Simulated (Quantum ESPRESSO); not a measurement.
## How field gradients follow strain in AlGaN2 (P-4m2)

```
CELL_PARAMETERS angstrom
      3.14088     0.00000     0.00000
      0.00000     3.14088     0.00000
      0.00000     0.00000     4.42384
ATOMIC_POSITIONS crystal
  Al 0.50000 0.50000 0.50000
  Ga 0.00000 0.00000 0.00000
  N  0.50000 0.00000 0.73826
  N  0.00000 0.50000 0.26174
```
Geometry: a computed entry of the Materials Project; it was not checked against measured cells. It is AlGaN2 in P-4m2; whether this form has been observed was not checked. Stability against distortions was not tested.

Isotropic strain: all lattice vectors are scaled together, so the volume changes by about three times as much; fractional positions kept.

Method: field gradients by the PAW reconstruction of the field gradient on a scalar-relativistic PBE ground state (a modified build of Quantum ESPRESSO, JTH datasets), 25 Ha, k-mesh 7×7×5 through Γ. Values are those of the named site's first atom. Cores are frozen. Against all-electron runs on small test molecules, this scheme's |Vzz| missed by −7 % on Al, −8 % on Ga, under 1 % on N.

Unchanged cell: Vzz Ga (a.u.) = -0.098, Vzz N (a.u.) = -0.198.

Problem. How do these values move along the path (lattice scale factor: 0.98, 1.02)?

Solution. 
| lattice scale factor | Vzz Ga (a.u.) | Vzz N (a.u.) |
|---|---|---|
| 0.98 | -0.105 | -0.205 |
| 1 | -0.098 | -0.198 |
| 1.02 | -0.092 | -0.191 |
